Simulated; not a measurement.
This input for RaTe, relaxed from a CuPt-type start to space group Fm-3m (read at 0.02 Å) was spoiled on purpose:

```yaml
crystal:
  lattice:
    - [2.524681545008, 1.457625569612, 4.126217010506]
    - [-2.524681545008, 1.457625569612, 4.126217010506]
    - [0.0, -2.915251139274, 4.126217010488]
  atoms:
    - { symbol: Ra, position: [0.5, 0.5, 0.5] }
    - { symbol: Te, position: [0.0, 0.0, 0.0] }
basis:
  ecutwfc: 600
  ecutrho_ratio: 5
kpoints:
  mp_grid: { grid: [6, 6, 6] }
hamiltonian:
  Xc: pbesol
scf:
  occupations: { method: gaussian, width: 0.05 }
  max_iter: 60
output:
  forces: true
  stress: true
```

Launched as:
```sh
dft run input.yaml --threads 4 --pin off --max-ram 4096MiB --backend cpu --events-out ev --progress --plain --runs-dir out
```

What is wrong with it?

A misspelt key. Against the sound input: hamiltonian.xc: "xc" → "Xc" (the cap on iterations is only a precaution).

What the program printed:

```
Error: YAML parse error: error: line 15 column 3: unknown field `Xc`, expected one of xc, dispersion, noncollinear_xc, pseudopotentials, hubbard, deformation_potential_offset, integrals
  --> <input>:15:3
   |
```

The input was refused before any iteration. It ran for 0.02 s on 4 threads of INTEL(R) XEON(R) PLATINUM 8581C CPU @ 2.30GHz (Emerald Rapids), with other jobs on the host, peak memory 0.029 GiB. The run before the change (PBEsol, 600 eV, 6×6×6 mesh) gave:

| run | P (GPa) | gap on the mesh (eV) | cell moment (μB) | largest force component (eV/Å) |
| --- | --- | --- | --- | --- |
| sound | 0.0 | 1.71 | – | 0.000 |

This is a trial structure: the heavier alkaline earths' oxides and chalcogenides take the rock-salt structure.

Of that run: Semilocal functionals underestimate band gaps, commonly by a third or more.
